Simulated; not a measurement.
Polymorphs of BAs, each relaxed with PBEsol in a plane-wave PAW code:

A: P6_222
a = b = 3.429 Å, c = 7.403 Å, α = β = 90.00°, γ = 120.00°

| atom | site | symmetry | x | y | z |
|---|---|---|---|---|---|
| B | 3d | 222 | 0.5000 | 0.0000 | 0.5000 |
| As | 3c | 222 | 0.5000 | 0.0000 | 0.0000 |

B: zinc blende (F-43m)
a = b = c = 4.7678 Å, α = β = γ = 90.00°

```json
[
 {"atom": "B", "site": "4c", "symmetry": "-43m", "x": "0.2500", "y": "0.2500", "z": "0.2500"},
 {"atom": "As", "site": "4a", "symmetry": "-43m", "x": "0.0000", "y": "0.0000", "z": "0.0000"}
]
```

Q: Put the candidates in order of energy per atom at 0 K, lowest first, for PBEsol.

A: B (+0 meV/atom), A (+413 meV/atom)

Q: Give each one's gap.

A: A 0.31 eV; B 1.08 eV.

Typed or built starts, not in the databases checked: A. Not the usual ambient phase: A. All cells were relaxed under the symmetry of their starts (and spin orders); stability against distortions was not tested throughout. Spin–orbit coupling is left out wherever it is not named.

Energies hold the estimated change up to a 700 eV cutoff; steps of a few meV lie near the error of the meshes.

Potentials: the earlier of the program's two PAW sets. The files were generated under PBE; for other functionals the program regenerates the frozen cores, and for LDA and PBEsol the local potential too.
